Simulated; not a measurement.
## Is this V2SbAs3 stable against decomposition?

Theory: DFT PBE, scalar-relativistic, plane waves, PAW. All cells share a 420 eV cutoff and Γ-centred k meshes spaced about 0.3 Å⁻¹ or finer (0.25 for metals, 2π included). Spin is collinear in cells that carry moments; the others ran without spin or lost their moments.

The zero of energy is the elements' standard structures at the same level; no fitted shifts are applied.

These are static total energies at zero pressure. Weakly bound directions are ill-defined at this level, which has no dispersion term (V2SbAs3 P4mm). These runs have no spin–orbit coupling, which can matter for Sb. The reference form of As is held partly by dispersion forces, which this level lacks. The magnetic state reached may not be the lowest.

The competitors are the elements and 9 reference phases of this chemical system (from databases or known types, among them SbAs, V3As, V3As2, V3Sb, V4As3, V5As3, VAs, VAs2), relaxed at the same level; some compounds that the part of the Crystallography Open Database at hand lists (VSb2) aren't among them, so the margin is a lower bound.

The candidate was reached from: AlSi3W2 type (P4mm).

```cif
data_structure
_symmetry_space_group_name_H-M 'P 1'
_symmetry_Int_Tables_number 1
_cell_length_a 3.2268
_cell_length_b 3.2268
_cell_length_c 20.7428
_cell_angle_alpha 90.000
_cell_angle_beta 90.000
_cell_angle_gamma 90.000
_cell_volume 215.97
loop_
_atom_site_label
_atom_site_type_symbol
_atom_site_fract_x
_atom_site_fract_y
_atom_site_fract_z
_atom_site_occupancy
V1 V 0.00000 0.00000 0.46686 1
V2 V 0.50000 0.50000 0.77479 1
V3 V 0.50000 0.50000 0.27479 1
V4 V 0.00000 0.00000 0.96686 1
Sb1 Sb 0.50000 0.50000 0.06068 1
Sb2 Sb 0.50000 0.50000 0.56068 1
As1 As 0.00000 0.00000 0.33118 1
As2 As 0.00000 0.00000 0.20100 1
As3 As 0.50000 0.50000 0.41550 1
As4 As 0.00000 0.00000 0.83118 1
As5 As 0.00000 0.00000 0.70100 1
As6 As 0.50000 0.50000 0.91550 1
```

Question: Is it stable, and against what?

Answer: Not stable. Its formation energy is -0.146 eV/atom. The lowest competing mixture at this composition is this:

```tsv
phase	space group	source	share of atoms	ΔE_f (eV/atom)
Sb	-	element	0.1667	-0.0015
VAs2	C2/m (No. 12)	Materials Project	0.5000	-0.398
VAs	Pnma (No. 62)	Materials Project	0.3333	-0.499
```

The lowest database cell of Sb (-0.0015) lies slightly below the reference, hence the non-zero entry.

The mixture lies at -0.366 eV/atom, and the candidate lies at least 0.22 eV/atom above it. The candidate matches no cell in the subsets of the Crystallography Open Database and the Materials Project at hand. The margin is far too high for a likely synthesis. It carries opposed moments near 0.4 μB on the magnetic atoms, averaged by element; signs in the order of the file + + − − 0 0 0 0 0 0 0 0.
